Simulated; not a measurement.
According to the unnamed program at the PBEsol level (PAW), V in the diamond structure (Fd-3m) relaxes to a = 5.362 Å. V has 4 nearest neighbours from 2.32 Å (tetrahedral).

Electronic character: metallic (no gap). The magnetic state found is ferromagnetic.

The start of the workflow was typed in or built on a structure type; neither database checked (COD, Materials Project) lists it. It is not the phase usual at ambient conditions (space group No. 229). Symmetry was held in the PBEsol relaxation; its stability against distortions is not shown here. The final state is ferromagnetic, chosen from 4 collinear starts compared on coarse meshes (ties went to the first, and starts can fall back to one state), not a proven ground state.

Potentials: the later of the program's two PAW sets.
